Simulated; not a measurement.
**Rb$_{3}$Pt: what symmetry allows forces and stress to be**

```
Rb Pt
1.0
     5.58606    0.00000    0.00000
     0.00000    5.75102    0.00000
     0.00000    0.00000    5.58606
Rb Pt
3 1
Cartesian
  0.0000 0.1364 2.7930
  0.0000 2.6295 0.0000
  2.7930 0.1364 0.0000
  2.7930 2.8488 2.7930
```

Theory: DFT PBE, scalar-relativistic, plane waves, PAW.

Settings: cutoff 420 eV, Γ-centred mesh 8×6×8 on the computed 4-atom cell, Gaussian smearing of 0.10 eV; no spin polarisation.

This distorted cell has space group P4mm, with 8 operations.

Question: Without a calculation: in which directions can each atom feel a force?

Answer: A force must be left unchanged by every operation that keeps its atom in place, so it lies in the space that those operations leave fixed. Atoms that the group maps onto each other feel forces of one size.
```tsv
atom	site symmetry	operations at the site	equivalent to atom	allowed force (Cartesian)
Rb1	2mm.	4	1	along (0.00, 1.00, 0.00)
Rb2	4mm	8	2	along (0.00, 1.00, 0.00)
Rb3	2mm.	4	1	along (0.00, 1.00, 0.00)
Pt4	4mm	8	4	along (0.00, 1.00, 0.00)
```

That leaves 3 independent force components of 12, tied by 1 condition that the forces sum to zero, so 2 remain. A relaxation in this cell that keeps the symmetry moves the atoms in these directions alone.

Question: And the stress tensor?

Answer: It must be invariant under the point group, which leaves 2 independent components: yz, xz, xy vanish; xx = zz.

Question: Do the computed values obey this?

Answer: Yes. Forces (eV/Å):
```
Rb1  0.000 -0.220  0.000
Rb2  0.000  0.600  0.000
Rb3  0.000 -0.220  0.000
Pt4  0.000 -0.159  0.000
```

Stress (GPa, compression positive, xx yy zz yz xz xy): -0.47 -0.94 -0.47 0.00 0.00 0.00. The program imposes the same operations on density, forces and stress, so this confirms the analysis and is no independent test of the calculation.

Spin–orbit coupling is left out, which can shift energies with elements as heavy as these.

Run time: the PBE single point behind this (4 atoms in its input) took 42 s on one thread (processor not recorded). Command: `dft run input.yaml --threads 1 --pin off --max-ram 1331MiB --backend cpu --events-out ev --progress --plain --runs-dir out`. The program was a development build.
